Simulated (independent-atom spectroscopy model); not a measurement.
## Angle-resolved photoemission from 2.1 nm MoS₂ on SiC

Simulated: angle-resolved photoelectron peak ratio of a uniform film on a substrate, with effective attenuation lengths from TPP-2M inelastic mean free paths (nominal band gaps) corrected for elastic scattering by the single-scattering albedo, Dirac-Hartree-Slater cross sections, magic-angle geometry in the dipole approximation. Angles are from the surface normal. Film MoS₂ (4.85 g/cm³) on SiC (3.21 g/cm³), photon energy 9251.7 eV, peaks S 1s (film) and Si 1s (substrate).

Attenuation lengths: 8.83 nm for the film peak in the film, 9.56 nm for the substrate peak in the film and 11.2 nm in the substrate.

The ratio is R = R∞·[1 − exp(−d/(L_f cos θ))]/exp(−d/(L_s cos θ)), with L_f and L_s the first two lengths and R∞ = 1.005 the ratio of the bulk signals, which holds the third.

```tsv
emission angle (°)	film/substrate ratio
0	0.265
10	0.270
20	0.284
30	0.311
40	0.357
45	0.392
50	0.437
55	0.500
```
